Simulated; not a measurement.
Data sheet: TiSi2 (DFT)

TiSi₂:
```cif
data_Si8Ti4
_chemical_formula_sum 'Ti4 Si8'
_space_group_name_H-M_alt 'Cmcm'
_space_group_IT_number 63
_space_group_name_Hall '-C 2c 2'
_cell_length_a 3.54605
_cell_length_b 13.56688
_cell_length_c 3.57923
_cell_angle_alpha 90.000
_cell_angle_beta 90.000
_cell_angle_gamma 90.000
loop_
_atom_site_label
_atom_site_type_symbol
_atom_site_symmetry_multiplicity
_atom_site_Wyckoff_symbol
_atom_site_fract_x
_atom_site_fract_y
_atom_site_fract_z
_atom_site_occupancy
Ti1 Ti 4 c 0.00000 0.10316 0.75000 1
Si1 Si 4 c 0.00000 0.55917 0.25000 1
Si2 Si 4 c 0.00000 0.24972 0.25000 1
```
(The calculation used a cell of 6 atoms; values per cell refer to that cell.)

Space group Cmcm (No. 63); conventional cell a = 3.5461 Å, b = 13.5669 Å, c = 3.5792 Å, α = 90.00°, β = 90.00°, γ = 90.00°.

Method: plane-wave PAW PBE. Geometry: relaxed at this level of theory. Other levels are named where they apply.

**Cell and energy**

```
Item                                                           Value
-----------------------------------------------------  -------------
Volume per atom                                             14.35 Å³
Density                                                   4.01 g/cm³
Formation energy from the elements (no fitted shifts)  -0.56 eV/atom
```

**Electronic structure**

```
Quantity                                                                     Value
------------------------------------  --------------------------------------------
Electronic character                                             metallic (no gap)
Density of states at the Fermi level  0.24 states/eV per atom (mean over ±0.08 eV)
```

**Mechanics**

```
Item                                  Value
----------------------------------  -------
Bulk modulus (Birch–Murnaghan fit)  126 GPa
Pressure derivative B′                  4.3
```

The cell was relaxed with PBE under the symmetry of its start. The run is not spin-polarised. The references are the lowest solids computed at this level, not always the standard phases.

Potentials: the earlier of the program's two PAW sets.
